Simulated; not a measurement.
Formation energy of RaSe (zincblende structure)

Method: LDA, scalar-relativistic; no spin polarisation; PAW, 600 eV, 6×6×6 k-mesh, Gaussian smearing of 0.05 eV; PAW files: the program's generated set soft_2.

This is a trial structure: the heavier alkaline earths' oxides and chalcogenides take the rock-salt structure.

It takes space group F-43m (No. 216, cubic). The conventional cell has a = 7.336 Å, b = 7.336 Å, c = 7.336 Å, α = 90.00°, β = 90.00°, γ = 90.00°. Ra (site symmetry -43m) is surrounded by 4 Se at 3.18 Å. Se (site symmetry -43m) has 4 Ra at 3.18 Å as nearest neighbours. (Shells end 15 % past the nearest neighbour.)

The elements were computed in their standard states with the same datasets, cutoff and functional (metals past bismuth relaxed, though not below 94.5 % of their measured volumes, the rest of the way estimated from pressure and bulk modulus). Total energies depend on the potentials used, so only differences within one code and one set of settings carry meaning.

Energy of the relaxed cell (2 atoms, smearing extrapolated to zero): -20394.002 eV. Elements, in eV/atom: Ra -15007.531, Se -5383.260.

What is the formation energy?

[-20394.002 − (1 × -15007.531 + 1 × -5383.260)] / 2 = -1.61 eV/atom, or -155 kJ per mole of atoms.

The value is for 0 K, without zero-point energy. Uncorrected semilocal values for oxides, chalcogenides and halides often miss by tenths of an eV an atom. A negative value shows stability against the elements alone, not against other compounds or structures.

Formal charges Ra²⁺, Se²⁻ balance and leave closed shells on every ion, so a band insulator is expected, and the gap is 1.74 eV.

Kohn–Sham gaps of semilocal functionals lie under measured ones, often by a third or more. Spin–orbit coupling, which matters for such heavy elements, is left out.

Cost: 5 of the runs behind this (LDA single point; inputs of 2 atoms) needed 3.3 to 19 s of wall time each (median 3.6 s), on 4 threads of Arm Neoverse N1. Launch command: `dft run input.yaml --threads 4 --pin off --max-ram 4096MiB --backend cpu --events-out ev --progress --plain --runs-dir out`. The hosts were shared, so the times are rough. The program was a development build.
